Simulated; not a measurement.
Trial structure of Ta3Ge, not yet relaxed:

```cif
data_structure
_symmetry_space_group_name_H-M 'Pm-3'
_symmetry_Int_Tables_number 200
_cell_length_a 5.3837
_cell_length_b 5.3837
_cell_length_c 5.3837
_cell_angle_alpha 90.000
_cell_angle_beta 90.000
_cell_angle_gamma 90.000
_cell_volume 156.04
loop_
_atom_site_label
_atom_site_type_symbol
_atom_site_symmetry_multiplicity
_atom_site_Wyckoff_symbol
_atom_site_fract_x
_atom_site_fract_y
_atom_site_fract_z
_atom_site_occupancy
Ta1 Ta 6 g 0.80374 0.50000 0.00000 1
Ge1 Ge 1 b 0.50000 0.50000 0.50000 1
Ge2 Ge 1 a 0.00000 0.00000 0.00000 1
```

Theory: DFT PBE, scalar-relativistic, plane waves, PAW. Cutoff 420 eV; k points 4×4×4 on the computed 8-atom cell (Γ-centred); Gaussian smearing, width 0.10 eV; no spin polarisation.

The zero of energy is the elements' standard structures at the same level; no fitted shifts are applied.

Question: How far from equilibrium is it?

Answer: The pressure is 1.3 GPa (it wants to expand), the largest force is 10.77 eV/Å, and the energy is +0.94 eV/atom against the elements. The shortest distance is 2.11 Å.

Question: Is it a good guess?

Answer: A poor one: relaxing gains about 1.1 eV/atom (the start's value is from the coarse mesh, so the gain is rough) in 9 ionic steps and ends at −0.16 eV/atom on the finer mesh. The symmetry goes from Pm-3 (No. 200) to Pm-3n (No. 223). The end has the A15 type. The volume per atom shrinks by 11.2 %, from 19.5 to 17.3 Å³. The shortest distance goes from 2.11 Å (Ta–Ta) to 2.59 Å (Ta–Ta). Conventional cell: a = 5.175 Å. Ta is surrounded by 2 Ta at 2.59 Å, 4 Ge at 2.89 Å and 8 Ta at 3.17 Å; Ge is surrounded by 12 Ta at 2.89 Å.

The last run used an 8×8×8 mesh for its 8-atom cell and Gaussian smearing of 0.10 eV. These runs have no spin–orbit coupling, which can matter for Ta. The relaxation can't lower the symmetry of the start, and the grade says only how near the guess is to its own end. Symmetry constrained the relaxation, so the result can be a saddle point. Another cell of Ta3Ge relaxed alike, in P4/mmm, lies 23 meV/atom lower, so this cell isn't the stable form at this level.

Wall-clock times, where recorded: PBE single point (8 atoms), 6.8 s; PBE cell relaxation (3 runs, 4 to 8 atoms), 39 to 81 s each. They ran on one thread of Arm Neoverse V2. Launch command: `dft run input.yaml --threads 1 --pin off --max-ram 2560MiB --backend cpu --events-out ev --progress --plain --runs-dir out`. The times give a sense of scale, and aren't a controlled comparison. The hosts were shared with other jobs. The program was a development build.
